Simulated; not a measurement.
This cell of ZrS2 (CdI2 type) is off equilibrium:

```yaml
crystal:
  lattice:
    - [3.63510, 0.00000, 0.00000]
    - [-1.81755, 3.14809, 0.00000]
    - [0.00000, 0.00000, 5.71982]
  atoms:
    - { symbol: Zr, position: [0.92022, 0.94160, 0.00000] }
    - { symbol: S, position: [0.33333, 0.66667, 0.25534] }
    - { symbol: S, position: [0.66667, 0.33333, 0.74466] }
```

Method: PBE-D3(BJ) (plane waves to 420 eV, PAW, scalar-relativistic). k mesh 8×8×5 (Γ-centred), Fermi-Dirac smearing 0.05 eV. Energies are smeared free energies. Stress and pressure are positive under compression. The PAW data are the program's earlier set. ZrS2 is run without spin polarisation. ZrS2 was relaxed with its symmetry unable to fall.

Question: What forces act on the atoms (eV/Å, Cartesian)?

Answer: 
```csv
atom,Fx,Fy,Fz
Zr1,1.011,1.009,-0.189
S2,-0.856,-0.508,0.528
S3,-0.155,-0.501,-0.338
```

Question: What is the stress tensor (GPa)?

Answer: 
```
   2.02     0.77    -2.61
   0.77     1.89    -0.02
  -2.61    -0.02     3.23
```
The pressure, a third of the trace, is 2.38 GPa.

Question: In it atom 1 sits (-0.184, -0.184, 0.000) Å away from its relaxed site. What is its energy relative to the relaxed cell?

Answer: 152.2 meV/cell.

(For displaced atoms, the force is minus the slope of the energy, and its curvature is a force constant, which sets phonon frequencies.)
